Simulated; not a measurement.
A starting guess for Zr2C:

```xyz
6
Lattice="4.5481 0.0000 0.0000 0.0000 4.5481 0.0000 0.0000 0.0000 6.9397" Properties=species:S:1:pos:R:3 pbc="T T T"
Zr     0.0000     0.0000     0.0000
Zr     2.2740     2.2740     0.0000
Zr     2.2740     0.0000     1.8737
Zr     0.0000     2.2740     5.0660
C      2.2740     0.0000     4.8578
C      0.0000     2.2740     2.0819
```

Question: What pressure and largest force component does DFT-PBEsol with PAW potentials find here?

Answer: -15.9 GPa and 4.60 eV/Å.

Question: Cell and atoms are relaxed under the start's symmetry. What changes?

Answer: The volume shrinks by 37.5 % and the energy changes by -1878 meV/atom; space group P4/nmm. Structure at the end of this first relaxation, on a coarse k-mesh:
```xyz
6
Lattice="3.6004 0.0000 0.0000 0.0000 3.6004 0.0000 0.0000 0.0000 6.9221" Properties=species:S:1:pos:R:3 pbc="T T T"
Zr     0.0000     0.0000     0.0000
Zr     1.8002     1.8002     0.0000
Zr     1.8002     0.0000     2.5603
Zr     0.0000     1.8002     4.3618
C      1.8002     0.0000     5.0466
C      0.0000     1.8002     1.8755
```

The cell is a constructed one: a structure type filled with these elements; neither database checked (COD, Materials Project) lists it. Whether it is the stable phase at ambient conditions was not checked. The cell was relaxed with PBEsol under the symmetry of its start; its stability against distortions is not shown here. No spin polarisation was allowed.

Potentials: the earlier of the program's two PAW sets. The files were generated under PBE; for other functionals the program regenerates the frozen cores, and for LDA and PBEsol the local potential too.
